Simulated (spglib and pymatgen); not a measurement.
Space group Fm-3m (No. 225); a = b = c = 6.383 Å, α = β = γ = 90.00°

```tsv
atom	site	symmetry	x	y	z
Cs	4a	m-3m	0.0000	0.0000	0.0000
H	4b	m-3m	0.5000	0.5000	0.5000
```

In a 2×2×2 supercell of the conventional cell, repeated periodically, the Cs atom at (0.0000, 0.0000, 0.0000) of the first cell is removed; no atom relaxes.

**Question.** Which space group has the crystal after this change?

**Answer.** Cubic, point group m-3m (order 48, from 48), Pearson symbol cP63. Geometry alone; nothing is said of energy. Sites in one of the equivalent settings:

Space group Pm-3m (No. 221); a = b = c = 12.765 Å, α = β = γ = 90.00°

```tsv
atom	site	symmetry	x	y	z
Cs	3d	4/mm.m	0.0000	0.0000	0.5000
Cs	3c	4/mm.m	0.0000	0.5000	0.5000
Cs	1b	m-3m	0.5000	0.5000	0.5000
H	6e	4m.m	0.0000	0.0000	0.2500
H	12h	mm2..	0.0000	0.2500	0.5000
H	6f	4m.m	0.2500	0.5000	0.5000
Cs	12i	m.m2	0.0000	0.2500	0.2500
Cs	12j	m.m2	0.2500	0.2500	0.5000
H	8g	.3m	0.2500	0.2500	0.2500
```

The structure is the DFT-relaxed one (GGA, GGA+U or r2SCAN) of Materials Project entry mp-1057286. Worked out with spglib and pymatgen to 0.01 Å.
